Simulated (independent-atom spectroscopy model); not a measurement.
Cu₁₀Sn₃: electron backscattering and penetration

Material: Cu₁₀Sn₃, density 8.842 g/cm³ (from a DFT-relaxed cell). Monte Carlo simulation with 6000 electron tracks, free-atom Dirac elastic cross sections and the Joy-Luo stopping power; no straggling, secondaries or channelling.

Beam tilt 0° from the normal.

| beam (keV) | backscatter coefficient | mean exit energy / beam energy | depth holding 99 % of tracks (nm) | median deposition depth (nm) | radius holding 90 % of exits (nm) |
| --- | --- | --- | --- | --- | --- |
| 5 | 0.34 | 0.70 | 120 | 35 | 59 |
| 7 | 0.34 | 0.70 | 190 | 59 | 100 |
| 25 | 0.34 | 0.71 | 1500 | 470 | 810 |

Run: 1.1 s of CPU time on 1 thread of Intel(R) Xeon(R) Processor @ 2.60GHz (shared host), peak memory 0.87 GiB.
